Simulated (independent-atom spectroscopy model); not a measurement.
**Ion backscattering of InTe₃Mo₃**

Material: InTe₃Mo₃, density 7.112 g/cm³ (from a DFT-relaxed cell). Calculated for a thin film: kinematic factor at the mean atomic weight, Rutherford cross section in the laboratory frame with L'Ecuyer screening, area = atoms × cross section. Energy loss, isotope splitting and nuclear resonances are left out, resolution is ideal, and atoms about as light as the ion give no peak.

Conditions: 2.3 MeV ⁴He ions, scattering angle 120°.

```
energy (keV)  assignment  relative intensity  kinematic factor  cross section (b/sr)
        2029          Mo                65.3            0.8823                  3.05
        2072          In                29.6            0.9007                  4.14
        2093          Te               100.0            0.9102                  4.67
```

Task: How do the shares of the listed intensity compare with the atomic fractions?

Result: Te: 51.3 % of the intensity, 42.9 % of the atoms; Mo: 33.5 % of the intensity, 42.9 % of the atoms; In: 15.2 % of the intensity, 14.3 % of the atoms. The Rutherford cross section grows roughly as Z².
